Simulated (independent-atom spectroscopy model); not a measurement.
**X-ray reflectivity of B₄C / GaP / InP / SrTiO₃ / Si**

Simulated: specular X-ray reflectivity by Parratt recursion with Névot-Croce roughness and Henke factors; no beam divergence or background; θ is the grazing angle of incidence, not 2θ. Photon energy 8047.8 eV; layers from the top.

| layer | density (g/cm³) | thickness (nm) | roughness of its top (nm) |
| --- | --- | --- | --- |
| B₄C | 2.48 | 7.15 | 0.44 |
| GaP | 3.94 | 18.6 | 0.82 |
| InP | 4.51 | 1.59 | 0.53 |
| SrTiO₃ | 4.6 | 34.2 | 0.25 |
| Si | 2.33 | substrate | 0.7 |

(θ (°), log₁₀ R): (0.070, 0.00), (0.090, 0.00), (0.110, 0.00), (0.130, 0.00), (0.150, 0.00), (0.170, -0.01), (0.190, -0.01), (0.210, -0.01), (0.230, -0.02), (0.250, -0.04), (0.270, -0.10), (0.290, -0.80), (0.310, -0.93), (0.330, -1.52), (0.350, -1.47), (0.370, -2.36), (0.390, -2.78), (0.410, -2.18), (0.430, -1.89), (0.450, -3.06), (0.470, -2.42), (0.490, -2.37), (0.510, -3.59), (0.530, -2.21), (0.550, -2.18), (0.570, -2.85), (0.590, -2.48), (0.610, -2.33), (0.630, -2.93), (0.650, -3.01), (0.670, -2.56), (0.690, -2.86), (0.710, -3.31), (0.730, -2.75), (0.750, -2.81), (0.770, -3.58), (0.790, -3.38), (0.810, -3.13), (0.830, -3.70), (0.850, -4.10)

The reflectivity stays below one half from 0.29° on. Away from its ends the grid shows 8 minima deeper than 0.02 in log₁₀ R, and log₁₀ R is -4.1 at 0.85°. Above the critical angle this step would barely resolve the fastest fringes.
